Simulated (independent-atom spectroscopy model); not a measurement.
X-ray reflectivity of Cr / Ga₂O₃ / GaAs

Simulated: specular X-ray reflectivity by Parratt recursion with Névot-Croce roughness and Henke factors; no beam divergence or background; θ is the grazing angle of incidence, not 2θ. Photon energy 8047.8 eV; layers from the top.

```
layer  density (g/cm³)  thickness (nm)  roughness of its top (nm)
   Cr             6.99            2.54                       0.85
Ga₂O₃             5.29            5.12                       0.66
 GaAs             5.32       substrate                       0.42
```

(θ (°), log₁₀ R): (0.100, -0.02), (0.150, -0.04), (0.200, -0.05), (0.250, -0.08), (0.300, -0.15), (0.350, -0.79), (0.400, -1.15), (0.450, -1.43), (0.500, -1.67), (0.550, -1.87), (0.600, -2.04), (0.650, -2.19), (0.700, -2.33), (0.750, -2.46), (0.800, -2.59), (0.850, -2.72), (0.900, -2.87), (0.950, -3.02), (1.000, -3.18), (1.050, -3.35), (1.100, -3.52), (1.150, -3.70), (1.200, -3.87), (1.250, -4.04), (1.300, -4.21), (1.350, -4.38), (1.400, -4.55), (1.450, -4.74), (1.500, -4.95), (1.550, -5.20), (1.600, -5.48), (1.650, -5.84), (1.700, -6.29), (1.750, -6.91), (1.800, -7.44), (1.850, -7.17), (1.900, -6.94), (1.950, -6.86), (2.000, -6.88), (2.050, -6.97), (2.100, -7.12), (2.150, -7.27), (2.200, -7.38), (2.250, -7.40), (2.300, -7.37), (2.350, -7.34), (2.400, -7.33), (2.450, -7.35), (2.500, -7.41), (2.550, -7.51)

The reflectivity stays below one half from 0.35° on. Away from its ends the grid shows 2 minima deeper than 0.02 in log₁₀ R, and log₁₀ R is -7.5 at 2.55°.
